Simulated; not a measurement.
**Two structure types, many compounds: Al2Cu type, I4/mcm against fluorite or antifluorite type**

A comparison from first-principles data. The same compounds were relaxed in two structure types, A (Al2Cu type, I4/mcm) and B (fluorite or antifluorite type). The sign of the energy difference maps which chemistry favours which net.

MoSi2 serves as the reference. Energies compare within a row alone.

Data:

Levels of theory: energies: PBE, total energy at 0 K with the change to a 700 eV cutoff added (comparable within one formula alone); volumes: PBE, relaxed cell; gaps, gap of B: PBE; electronegativity spread: pymatgen's element table; height above the lowest phase: PBE, against the lowest phase of the formula computed here.

Definitions used: ΔE = E(B) − E(A); volume change = V(B)/V(A) − 1; shift = ΔE − ΔE_ref.

```tsv
crystal	E of A (eV/atom)	E of B (eV/atom)	V of A (Å³/atom)	V of B (Å³/atom)	gap of A (eV)	gap of B (eV)	electronegativity spread (Pauling)	lower of the two above the lowest phase (meV/atom)	E(B) − E(A) (meV/atom)	volume change (%)	ΔE against the reference (meV/atom)
MoGe2	−4515.367	−4514.858	16.86	18.89	0.00	0.00	0.15	9	509.0	12.0	53
MoSi2, reference	−2075.993	−2075.537	15.42	16.74	0.00	0.00	0.26	383	456.0	8.6	0
NiSi2	−2370.671	−2370.801	12.56	13.45	0.00	0.00	0.01	0	−130	7.1	−586
WGe2	−6324.813	−6324.227	16.96	19.20	0.00	0.00	0.35	0	586.0	13.2	130
PdGe2	−5187.783	−5187.820	17.31	18.70	0.00	0.00	0.19	0	−37.0	8.0	−493
```

Model phases, started by placing the elements on a structure type or from a typed cell, with no claim that they are known: MoGe2; MoSi2; WGe2; PdGe2. For NiSi2 only the Al2Cu-type cell is such a model; its fluorite-type cell is the known phase. Run without spin polarisation: NiSi2. No gap (0.00) means none at this level, which can close a small real gap. Spin–orbit coupling is left out unless named.

Worked example:

For PdGe2, step by step:

1. ΔE = 1000 × (−5187.820 − (−5187.783)) = −37.0 meV/atom
2. volume change: 100 × (18.70/17.31 − 1) = 8.0 %
3. ΔE against the reference: (−37.0) − (456.0) = −493 meV/atom

Result:

By ΔE (most in favour of B first): NiSi2 (−130 ± 6.9), PdGe2 (−37.0 ± 6.9), MoSi2 (456.0 ± 6.9), MoGe2 (509.0 ± 6.9), WGe2 (586.0 ± 6.9). The ± follows from allowances picked for this note (energies 0.004 eV/atom, energies 0.004 eV/atom, 4 meV/atom on the figure itself), carried to first order and added in quadrature; ≈ joins neighbours closer than their two ± added in quadrature.

A is lower for MoGe2, MoSi2, WGe2; B is lower for NiSi2, PdGe2. The split follows the metal's group: Mo and W (group 6) favour A, Ni and Pd (group 10) favour B. ΔE also rises loosely with the electronegativity spread (rank correlation 0.70), but all five spreads are small and the compounds are metallic, so this is no sign that ionicity favours A.

Caveats:

Phases never computed could lie lower. Vibrational terms are left out. Caveats that name a compound hold for one or both of its types. Rows are a sample of the formulas computed in both types, kept where one of the types is near the lowest computed phase for half the rows or more. Limits of the draw: compounds alone, the lowest cell of each type. As a rule kept out of such tables: 4f compounds, open-shell compounds run without a Hubbard term, cells found unstable in the tests at hand, cells close to a higher symmetry, and runs set to a pressure or over 12 % in volume from the crystal's fullest run.
